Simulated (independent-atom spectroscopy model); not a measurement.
## X-ray fluorescence of Li₇Cr₃W₂O₁₆

Material: Li₇Cr₃W₂O₁₆, density 4.705 g/cm³ (from a DFT-relaxed cell). Calculated with the Sherman equation for a thick sample under monochromatic light: primary fluorescence only, ideal detector. Only a fixed set of main lines is modelled (Kα, Kβ; from Sc Lℓ, Lη, Lα, Lβ1-4,6,15, Lγ1-3; from Gd Mα and Mβ, which are rough), and Siegbahn partners within 80 eV are merged at their weighted mean. Lines under 1 keV or 0.3 % are left out.

Input settings:

```yaml
task: "xrf"
elements: ["Li", "Cr", "W", "O"]
counts: [7, 3, 2, 16]
density: 4.705   # g/cm^3
photon_energy: 17.479   # keV
incidence_angle: 45   # deg
take_off_angle: 45   # deg
```

Conditions: 17.479 keV photons, incidence 45°, take-off 45° from the surface.

| energy (keV) | assignment | relative intensity | depth (μm) |
| --- | --- | --- | --- |
| 1.773 | W Mα1,2 | 2.2 | 1.3 |
| 1.834 | W Mβ | 0.63 | 1.1 |
| 5.412 | Cr Kα1,2 | 19.4 | 5.4 |
| 5.947 | Cr Kβ1,3 | 3.0 | 6.6 |
| 7.387 | W Lℓ | 3.6 | 7.3 |
| 8.391 | W Lα1,2 | 100.0 | 9.5 |
| 8.724 | W Lη | 1.9 | 10 |
| 9.525 | W Lβ4 | 10.5 | 12 |
| 9.612 | W Lβ6 | 1.4 | 12 |
| 9.672 | W Lβ1 | 85.6 | 12 |
| 9.819 | W Lβ3 | 13.7 | 12 |
| 9.960 | W Lβ2,15 | 23.6 | 13 |
| 11.285 | W Lγ1 | 13.5 | 10 |
| 11.646 | W Lγ2,3 | 4.6 | 9.0 |

The depth is the 1/e sampling depth of each line in this geometry.

No peak is listed for Li, O: its lines are not excited, lie outside the range or fall under the cut.
